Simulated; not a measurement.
FeSb: reading a single point

```yaml
crystal:
  lattice:
    - [5.49076, 2.74538, 2.74538]
    - [2.74538, 5.49076, 2.74538]
    - [2.74538, 2.74538, 5.49076]
  atoms:
    - { symbol: Fe, position: [0.00000, 0.00000, 0.00000] }
    - { symbol: Fe, position: [0.50000, 0.50000, 0.50000] }
    - { symbol: Sb, position: [0.25000, 0.25000, 0.25000] }
    - { symbol: Sb, position: [0.75000, 0.75000, 0.75000] }
```

Method: r2SCAN, collinear spin; PAW, plane waves to 500 eV, 6×6×6 Γ-centred mesh, fermi-dirac occupations (width 0.0257 eV), atoms fixed.

Magnetic state (reached from a saved solution, and it need not be the lowest): Fe1 up, Fe2 down.

Problem. Which element gives electrons and which takes them?

Solution. Bader charges in e: Fe +0.48, Sb -0.48. In the mean Fe gives up most and Sb takes most.

Problem. Metal or insulator?

Solution. It is a metal, with about 3.7 states/eV a cell as the mean within 0.25 eV of the Fermi level, mostly Fe d (66 %) and Sb p (20 %).

Problem. What is the formation energy?

Solution. 0.44 eV an atom against the elements' usual phases (free molecules for gases, crystals otherwise, with no correction for O₂ or N₂), so at this geometry it isn't bound against them. Relaxing would lower it.

Problem. What does the stress say?

Solution. The pressure is 2.1 GPa (compression positive), so with the atoms held at these fractions the cell would first expand. The principal stresses 1.4, 1.4, 3.5 GPa differ, so its shape would change too.

Origin: a known structure type with other elements, at an estimated volume, so it need not be a known compound. Caveats: the k mesh is coarse if the cell is a metal.

Time and hardware: the run behind this (4 atoms in its input) took 97 s of wall time on one thread (processor not recorded). The program was a development build.
